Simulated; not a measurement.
One atom moved along a line in HfO2

Theory: DFT LDA, scalar-relativistic, plane waves, PAW. Cutoff 420 eV, Γ-centred 6×6×8 k-points, Gaussian smearing of 0.05 eV. Spin–orbit coupling is left out, which matters for the heavy elements here. No spin polarisation. Energies are free energies at this smearing, counted from the undisturbed cell; pressure is positive in compression.

Zero of the scan (relaxed at this level; this rutile-type form isn't the usual structure):

```
Hf O
1.0
     4.78890    0.00000    0.00000
     0.00000    4.78890    0.00000
     0.00000    0.00000    3.18582
Hf O
2 4
Direct
  0.00000 0.00000 0.00000
  0.50000 0.50000 0.50000
  0.19511 0.80489 0.50000
  0.30489 0.30489 0.00000
  0.69511 0.69511 0.00000
  0.80489 0.19511 0.50000
```

Atom 1 (Hf) is moved by x along the Cartesian unit vector (0.000, 0.000, 1.000); the cell and all other atoms stay fixed.

| x (Å) | ΔE (meV/cell) | force along x on the moved atoms (eV/Å) | gap on the mesh (eV) |
| --- | --- | --- | --- |
| -0.2000 | 201.7 | 2.32 | 4.04 |
| -0.1000 | 44.7 | 0.93 | 3.94 |
| 0.0000 | 0.0 | 0.00 | 3.88 |
| 0.0250 | 2.7 | -0.21 | 3.88 |
| 0.0500 | 10.8 | -0.44 | 3.89 |
| 0.0750 | 24.7 | -0.67 | 3.91 |
| 0.1250 | 71.6 | -1.22 | 3.96 |
| 0.1500 | 106.0 | -1.54 | 3.99 |
| 0.1750 | 149.1 | -1.91 | 4.01 |

By symmetry 0.2000 repeats -0.2000, -0.1500 repeats 0.1500, 0.1000 repeats -0.1000, -0.0500 repeats 0.0500 in energy, with the opposite slope along the path.

Time and hardware: 9 of the runs behind this (LDA single point; inputs of 6 atoms) needed 5.8 to 20 s of wall time each (median 13 s), on one thread of virtual AMD Turin (Zen 5). Launch command: `dft run input.yaml --threads 1 --pin off --max-ram 2560MiB --backend cpu --events-out ev --progress --plain --runs-dir out`. The hosts were shared, and the program was a development build.
